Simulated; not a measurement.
**Molecular dynamics of ThOs₂B₂**

Computed with an electronic-structure code (plane waves, PAW, 420 eV cutoff): PBEsol, scalar-relativistic, no spin polarisation, Γ-centred 3×3×3 mesh, 0.05 eV Gaussian smearing; PAW files: the program's generated set soft_2.

The chain of runs began from a structure of the Materials Project database, expanded in volume; all values here are this work's own. Such entries can be computed or ordered models and not known phases.

A 1×1×1 supercell of the relaxed crystal (10 atoms) starts from its ideal positions with Maxwell–Boltzmann velocities for 600 K; NVE (no thermostat), time step 3.0 fs.

```yaml
crystal:
  lattice:
    - [0.0, 4.5128376873, 5.0188125603]
    - [3.2842241845, 0.0, 5.0188125603]
    - [3.2842241845, 4.5128376873, 0.0]
  atoms:
    - { symbol: B, position: [0.3154491827, 0.6845508173, 0.3154491827] }
    - { symbol: B, position: [0.6845508173, 0.3154491827, 0.6845508173] }
    - { symbol: B, position: [0.5654491827, 0.9345508173, 0.5654491827] }
    - { symbol: B, position: [0.9345508173, 0.5654491827, 0.9345508173] }
    - { symbol: Os, position: [0.6370348735, 0.6370348735, 0.3629651265] }
    - { symbol: Os, position: [0.3629651265, 0.3629651265, 0.6370348735] }
    - { symbol: Os, position: [0.6129651265, 0.6129651265, 0.8870348735] }
    - { symbol: Os, position: [0.8870348735, 0.8870348735, 0.6129651265] }
    - { symbol: Th, position: [0.0, 0.0, 0.0] }
    - { symbol: Th, position: [0.25, 0.25, 0.25] }
basis:
  ecutwfc: 420
  ecutrho_ratio: 4
kpoints:
  mp_grid: { grid: [3, 3, 3] }
hamiltonian:
  xc: pbesol
scf:
  occupations: { method: gaussian, width: 0.05 }
output:
  forces: true
  stress: true
  eigenvalues: true
md:
  timestep: 3.0
  n_steps: 30
  ensemble: nve
  temperature: 600
  initial_velocities: maxwell_boltzmann
  seed: 670809
```

Launched as:
```sh
dft run input.yaml --threads 8 --pin off --max-ram 12288MiB --backend cpu --events-out ev --progress --plain --runs-dir out
```

**Question.** How do temperature, potential energy and pressure develop over the first steps?

**Answer.** Kinetic energy flows into the lattice: the temperature goes from 600 K to a minimum of 137 K at 72 fs and stands at 298 K after 90 fs, with the potential energy 36 meV/atom over the start. All atoms start at the bottom of their wells, so equipartition hands about half of the kinetic energy to the potential: the mean over the second half of the steps is 246 K against 300 K for an even split. The run is far too short for thermal averages. The temperature counts 3N − 3 degrees of freedom, and the pressure holds the kinetic part.

```
t (fs)  T (K)  E_pot − E_pot(0) (meV/atom)  P (GPa)  rms shift (Å)  drift of the conserved energy (meV/atom)
   0.0    600                          0.0     0.78          0.000                                      0.00
   3.0    544                          6.8     0.78          0.027                                      0.25
   6.0    414                         22.5     0.98          0.050                                      0.89
   9.0    291                         37.4     1.19          0.066                                      1.47
  12.0    248                         42.5     1.22          0.075                                      1.54
  15.0    293                         36.8     1.06          0.077                                      1.07
  18.0    369                         27.4     0.85          0.075                                      0.50
  21.0    405                         22.9     0.80          0.073                                      0.27
  24.0    372                         27.1     1.00          0.075                                      0.53
  27.0    299                         36.1     1.34          0.078                                      1.02
  30.0    248                         42.3     1.64          0.079                                      1.35
  33.0    259                         40.9     1.78          0.077                                      1.25
  36.0    322                         33.2     1.77          0.072                                      0.83
  39.0    383                         25.6     1.73          0.068                                      0.43
  42.0    393                         24.4     1.77          0.069                                      0.32
  45.0    336                         31.2     1.93          0.075                                      0.56
  48.0    244                         42.4     2.11          0.084                                      1.00
  51.0    172                         51.1     2.20          0.091                                      1.32
  54.0    160                         52.5     2.10          0.095                                      1.30
  57.0    205                         46.9     1.82          0.095                                      0.95
  60.0    264                         39.7     1.49          0.094                                      0.55
  63.0    286                         36.9     1.27          0.095                                      0.37
  66.0    250                         41.3     1.24          0.097                                      0.57
  69.0    182                         49.6     1.36          0.099                                      1.02
  72.0    137                         55.2     1.48          0.100                                      1.34
  75.0    154                         53.1     1.48          0.097                                      1.29
  78.0    228                         44.2     1.36          0.091                                      0.92
  81.0    312                         34.0     1.23          0.084                                      0.55
  84.0    360                         28.4     1.19          0.080                                      0.40
  87.0    350                         29.6     1.33          0.081                                      0.52
  90.0    298                         35.9     1.58          0.087                                      0.81
```

Positions (Å) and forces (eV/Å) at t = 90.0 fs:

```xyz
10
Lattice="0.000 4.513 5.019 3.284 0.000 5.019 3.284 4.513 0.000" Properties=species:S:1:pos:R:3:forces:R:3 pbc="T T T"
B     3.262    2.882    5.004    0.254   -0.228    0.287
B     3.389    6.198    5.060   -1.642   -0.287   -1.248
B     4.869    5.100    7.516    1.183   -0.014    1.054
B     4.821    8.410    7.474    0.004    0.083    0.621
Os    3.258    4.515    6.446   -0.401   -0.246   -0.800
Os    3.260    4.508    3.697   -0.116    0.484   -0.923
Os    4.935    6.759    6.171    0.800    0.101    0.277
Os    4.937    6.772    8.913    0.218    0.043    0.470
Th   -0.031    0.112   -0.075    0.201   -1.116    0.175
Th    1.703    2.152    2.477   -0.501    1.180    0.087
```

Cost: 55 s on 8 threads of Arm Neoverse V2 (shared host), peak memory 0.79 GiB.

Spin–orbit coupling, which matters for such heavy elements, is left out. The k-mesh is coarse, so small energy differences aren't converged.
